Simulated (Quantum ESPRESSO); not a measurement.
Quadrupole interaction in NaCl (changed cell)

```yaml
crystal:
  lattice:
    - [0.00000, 2.82201, 2.73818]
    - [2.82201, 0.00000, 2.73818]
    - [2.82201, 2.82201, 0.00000]
  atoms:
    - { symbol: Na, position: [0.00000, 0.00000, 0.00000] }
    - { symbol: Cl, position: [0.50000, 0.50000, 0.50000] }
```
The cell was made here from a computed Materials Project entry: strained by -2 % along the cube axis and by +1 % across it, atoms relaxed (PBE without dispersion, pw.x of a modified build of Quantum ESPRESSO, symmetry kept). The parent is NaCl in Fm-3m. Stability against distortions was not tested.

Computed: field gradients by PBE PAW (JTH datasets; density from pw.x of Quantum ESPRESSO, gradients reconstructed from it by a script), 30 Ha, k-mesh 7×7×7 through Γ.

```json
[
 {"site": "Na (atom 1)", "site symmetry": "4/mmm", "Vzz (a.u.)": "-0.031", "η_Q": "0.00", "∣C_Q∣ (MHz)": "0.76 (²³Na)"},
 {"site": "Cl (atom 2)", "site symmetry": "4/mmm", "Vzz (a.u.)": "under 0.02", "η_Q": "–", "∣C_Q∣ (MHz)": "under 0.38 (³⁵Cl)"}
]
```

Quadrupole moments taken as inputs (sizes, barn, from the tables of PySCF and pymatgen): ²³Na 0.104, ³⁵Cl 0.0817.

Principal values are ordered |Vxx| ≤ |Vyy| ≤ |Vzz|, η = (Vxx − Vyy)/Vzz, and C_Q = eQVzz/h is given by its size. Cores are frozen. Na had no test against all-electron runs.
